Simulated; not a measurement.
Problem. ZrH₂ in space group I4/mmm (No. 139; H on 4d, Zr on 2a) is relaxed with the unnamed program at the PBE level (PAW). What lattice parameters of the conventional cell result?

Solution. a = 3.535 Å, c = 4.417 Å.

Problem. Is it a metal or does it have a gap at this level?

Solution. No gap at this level.

The workflow started from an entry of the Crystallography Open Database (COD). Whether it is the stable phase at ambient conditions was not checked. The PBE relaxation kept the symmetry of its start; its stability against distortions is not shown here. No spin polarisation was allowed. Spin–orbit coupling is left out wherever it is not named.

Potentials: the later of the program's two PAW sets.
